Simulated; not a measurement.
CdInNO:
```xyz
4
Lattice="3.6040 0.0000 0.0000 -1.8020 3.1211 0.0000 0.0000 0.0000 5.8443" Properties=species:S:1:pos:R:3 pbc="T T T"
In     0.0000     2.0807     2.9637
Cd     1.8020     1.0404     5.8044
O      0.0000     2.0807     0.8150
N      1.8020     1.0404     3.5666
```

Relaxed with PBE. Special points in fractions of this cell's reciprocal vectors: Γ (0.000, 0.000, 0.000); M (0.500, 0.000, 0.000); K (0.333, 0.333, 0.000); A (0.000, 0.000, 0.500); L (0.500, 0.000, 0.500); H (0.333, 0.333, 0.500).

List the band energies nearest the Fermi level at these points for PBE in a plane-wave PAW code.

In eV from the Fermi level; about four levels below and three above (degenerate sets whole), none deeper than 8.9 eV; … stands for higher levels left out; points with the same levels are listed once.

```json
[
 {"k": "Γ", "below": "-0.41 -0.29 -0.02 -0.02", "above": "3.18 6.52 …"},
 {"k": "M", "below": "-2.86 -2.13 -1.22 -0.86", "above": "3.79 5.26 5.59"},
 {"k": "K", "below": "-3.48 -2.43 -1.73 -1.38", "above": "5.59 5.61 5.87"},
 {"k": "A", "below": "-0.95 -0.95 -0.16 -0.16", "above": "1.72 2.62 7.27"},
 {"k": "L", "below": "-1.97 -1.65 -1.34 -0.88", "above": "3.74 3.93 6.17"},
 {"k": "H", "below": "-2.85 -2.57 -1.78 -0.65", "above": "5.11 6.00 6.08"}
]
```

Space group P3m1. The start of the workflow was typed in or built on a structure type; neither database checked (COD, Materials Project) lists it. Whether it is the stable phase at ambient conditions was not checked. The PBE relaxation kept the symmetry of its start; whether a distortion lowers the energy is not shown. The Fermi level of a semimetal is unsure by some 0.05 eV on such meshes. Spin–orbit coupling is left out wherever it is not named.

Potentials: the earlier of the program's two PAW sets.
